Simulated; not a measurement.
**CdI2-type PaN2**

The computed numbers are results of PBEsol, scalar-relativistic (collinear spin) in a plane-wave PAW code at 420 eV, Γ-centred 10×10×6 mesh, 0.05 eV Gaussian smearing. The datasets are the program's generated set soft_2.

```
Pa N
1.0
     3.62618    0.00000    0.00000
    -1.81309    3.14036    0.00000
     0.00000    0.00000    6.64019
Pa N
1 2
Direct
  0.00000 0.00000 0.00000
  0.33333 0.66667 0.11880
  0.66667 0.33333 0.88120
```

The structure was built from a prototype; whether the compound forms in it isn't claimed.

Magnetic state: non-magnetic, site spin moments none.

The run above is the reference. The same cell was run again with other input settings; several of them aren't fit for production, so the rows show the settings' effect and aren't properties of the material.

| keys changed | outcome | ΔE (meV/atom) | P (GPa) | gap on the mesh (eV) | cell moment (μB) | largest force component (eV/Å) | SCF iterations | rough core-seconds | new warnings |
| --- | --- | --- | --- | --- | --- | --- | --- | --- | --- |
| none (reference) | converged | 0.0 | 0.0 | metal | 0.00 | 0.000 | – | – | – |
| basis.ecutwfc: 420 → "500 eV"; scf.initial_density.chi_scale: 0.1; basis.ecutrho_ratio: 4 → 12 | converged | -4.2 | 0.0 | metal | 0.00 | 0.003 | 13 | 40 | given moment on shells |

ΔE is the energy with the smearing extrapolated to zero. It is left out where the change alters the Hamiltonian or the spin treatment. The varied runs start from atomic densities (corrected by the program's trained start where that serves), with the default search for lower states unless a row changes it.

Question: What happens with these changes: basis.ecutwfc: 420 → "25.7 Ry"?

Answer: outcome converged, ΔE (meV/atom) 42.4, P (GPa) 0.0, gap on the mesh (eV) metal, cell moment (μB) 0.00, largest force component (eV/Å) 0.001, SCF iterations 13, rough core-seconds 21, new warnings cutoff below recommended; given moment on shells.

1 further run (cut off, refused for memory, with changed atoms or starts, or in doubt) is left out.

Of the reference: For elements this heavy, spin–orbit coupling would shift levels and gaps; it isn't included here. The run wasn't fully tested for a lower electronic state. The starting moments died out; a magnetic state reached from other starts isn't excluded. The structure is built of weakly bound layers, and this functional has no dispersion term, so their spacing and all that hangs on it (volume, the soft elastic constants, low modes, dielectric constants) are poorly given.

Hardware for the timed run behind this: 4 threads of Arm Neoverse V1. The host was shared with other jobs. The program was a development build.
